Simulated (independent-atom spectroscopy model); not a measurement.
Model calculation of the refractive index n = 1 − δ + i β from Henke atomic scattering factors, independent atoms; the tables cover 30 eV to 30 keV.

The intended calculation: SiNi, density 6.192 g/cm³, photon energy 6403.8 eV.

Q: This was typed. What does the program do?

```yaml
formula: SiNi
density: -6.192   # g/cm3
photon_energy: 6403.8   # eV
```

A: It refuses the input: density must be positive. The density has a minus sign. The sound input gives δ = 2.965e-05 and β = 9.365e-07.
